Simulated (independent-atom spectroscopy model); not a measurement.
**X-ray reflectivity of Si₃N₄ / Si**

Model calculation of the specular X-ray reflectivity by Parratt recursion with Névot-Croce roughness and Henke factors; no beam divergence or background; θ is the grazing angle of incidence, not 2θ. Photon energy 10000 eV; layers from the top.

| layer | density (g/cm³) | thickness (nm) | roughness of its top (nm) |
| --- | --- | --- | --- |
| Si₃N₄ | 2.87 | 9.39 | 0.91 |
| Si | 2.33 | substrate | 0.58 |

```
θ (°)  log₁₀ R
  0.1    -0.01
 0.15    -0.01
  0.2    -0.52
 0.25    -1.09
  0.3    -1.60
 0.35    -2.14
  0.4    -2.65
 0.45    -2.94
  0.5    -3.01
 0.55    -3.10
  0.6    -3.26
 0.65    -3.53
  0.7    -3.90
 0.75    -4.33
  0.8    -4.59
 0.85    -4.56
  0.9    -4.54
 0.95    -4.63
    1    -4.84
 1.05    -5.19
  1.1    -5.72
 1.15    -6.34
  1.2    -6.17
 1.25    -5.95
  1.3    -5.93
 1.35    -6.07
  1.4    -6.37
 1.45    -6.88
  1.5    -7.96
 1.55    -8.07
  1.6    -7.39
 1.65    -7.24
  1.7    -7.30
 1.75    -7.50
  1.8    -7.84
 1.85    -8.28
  1.9    -8.57
 1.95    -8.51
    2    -8.44
 2.05    -8.48
  2.1    -8.61
 2.15    -8.82
```

The reflectivity stays below one half from 0.2° on. Away from its ends the grid shows 4 minima deeper than 0.02 in log₁₀ R, and log₁₀ R is -8.8 at 2.15°.
